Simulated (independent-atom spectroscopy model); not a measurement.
X-ray reflectivity of In / Al₂O₃ / La / Si

Simulated: specular X-ray reflectivity by Parratt recursion with Névot-Croce roughness and Henke factors; no beam divergence or background; θ is the grazing angle of incidence, not 2θ. Photon energy 8047.8 eV; layers from the top.

| layer | density (g/cm³) | thickness (nm) | roughness of its top (nm) |
| --- | --- | --- | --- |
| In | 6.45 | 3.79 | 0.28 |
| Al₂O₃ | 3.79 | 25.9 | 0.28 |
| La | 5.35 | 38.7 | 0.44 |
| Si | 2.33 | substrate | 0.62 |

```
θ (°)  log₁₀ R
 0.06    -0.01
 0.07    -0.02
 0.08    -0.02
 0.09    -0.02
  0.1    -0.03
 0.11    -0.03
 0.12    -0.03
 0.13    -0.03
 0.14    -0.04
 0.15    -0.04
 0.16    -0.04
 0.17    -0.05
 0.18    -0.05
 0.19    -0.06
  0.2    -0.06
 0.21    -0.06
 0.22    -0.07
 0.23    -0.08
 0.24    -0.08
 0.25    -0.09
 0.26    -0.11
 0.27    -0.12
 0.28    -0.16
 0.29    -0.29
  0.3    -0.96
 0.31    -0.72
 0.32    -0.57
 0.33    -0.59
 0.34    -0.72
 0.35    -0.95
 0.36    -1.13
 0.37    -1.18
 0.38    -1.23
 0.39    -1.21
  0.4    -1.10
 0.41    -1.04
 0.42    -1.08
 0.43    -1.20
 0.44    -1.30
 0.45    -1.33
```

The reflectivity stays below one half from 0.3° on. Away from its ends the grid shows 2 minima deeper than 0.02 in log₁₀ R, and log₁₀ R is -1.3 at 0.45°.
